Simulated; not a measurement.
MgBeS$_{2}$:
```
CELL_PARAMETERS angstrom
      3.68216     0.00000     0.00000
     -1.84108     3.18885     0.00000
      0.00000     0.00000     6.19191
ATOMIC_POSITIONS crystal
  Be 0.33333 0.66667 0.00925
  S  0.33333 0.66667 0.34449
  Mg 0.66667 0.33333 0.51085
  S  0.66667 0.33333 0.90541
```

This is the PBEsol-relaxed structure. Cartesian axes are those of the cell as given.

Problem. All from plane-wave PAW PBEsol, unless another level is named. Give the zero-point energy.

Solution. 56.0 meV/atom.

Problem. What about the piezoelectric stress constants (proper, relaxed ions, C/m²)?

Solution. e15 = e24 = -0.27, e16 = e21 = 0.44, e22 = -0.44, e31 = e32 = -0.14, e33 = 0.11.

Problem. Give the vibrational entropy at 300 K.

Solution. 21.7 J/(K·mol of atoms).

Problem. Give the Poisson's ratio.

Solution. 0.33.

Problem. Give the highest zone-centre frequency (without LO–TO term).

Solution. 568 cm⁻¹.

Space group P3m1. The start of the workflow was typed in or built on a structure type; neither database checked (COD, Materials Project) lists it. Its standing as an ambient phase is unchecked. The PBEsol relaxation kept the symmetry of its start; whether a distortion lowers the energy is not shown. The volume moved by 19 % from the start of the relaxation. Signs of piezoelectric constants follow the polarity of the cell as given.

Potentials: the earlier of the program's two PAW sets. The files were generated under PBE; for other functionals the program regenerates the frozen cores, and for LDA and PBEsol the local potential too.
